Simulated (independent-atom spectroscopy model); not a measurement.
**X-ray reflectivity of Si₃N₄ / TiSi₂ / BaTiO₃ / SrTiO₃**

Simulated: specular X-ray reflectivity by Parratt recursion with Névot-Croce roughness and Henke factors; no beam divergence or background; θ is the grazing angle of incidence, not 2θ. Photon energy 8047.8 eV; layers from the top.

```
 layer  density (g/cm³)  thickness (nm)  roughness of its top (nm)
 Si₃N₄             2.86              25                       0.53
 TiSi₂             3.92            5.09                       0.35
BaTiO₃             5.19            6.55                       0.92
SrTiO₃             5.12       substrate                       0.11
```

(θ (°), log₁₀ R): (0.080, 0.00), (0.110, -0.01), (0.140, -0.01), (0.170, -0.01), (0.200, -0.02), (0.230, -0.03), (0.260, -0.14), (0.290, -0.33), (0.320, -0.79), (0.350, -2.34), (0.380, -1.83), (0.410, -1.58), (0.440, -1.82), (0.470, -2.49), (0.500, -2.56), (0.530, -2.40), (0.560, -2.58), (0.590, -2.70), (0.620, -2.63), (0.650, -2.81), (0.680, -3.43), (0.710, -3.29), (0.740, -2.89), (0.770, -2.90), (0.800, -3.27), (0.830, -4.02), (0.860, -3.70), (0.890, -3.39), (0.920, -3.36), (0.950, -3.51), (0.980, -3.90), (1.010, -4.51), (1.040, -3.98), (1.070, -3.65), (1.100, -3.67), (1.130, -4.06), (1.160, -4.89), (1.190, -4.39), (1.220, -4.10), (1.250, -4.16), (1.280, -4.36), (1.310, -4.50), (1.340, -4.70), (1.370, -5.00), (1.400, -4.69), (1.430, -4.40), (1.460, -4.43), (1.490, -4.84), (1.520, -5.71), (1.550, -5.04), (1.580, -4.76), (1.610, -4.80), (1.640, -5.00), (1.670, -5.24), (1.700, -5.63), (1.730, -5.69), (1.760, -5.14), (1.790, -4.93), (1.820, -5.07), (1.850, -5.74)

The reflectivity stays below one half from 0.29° on. Away from its ends the grid shows 10 minima deeper than 0.02 in log₁₀ R, and log₁₀ R is -5.7 at 1.85°.
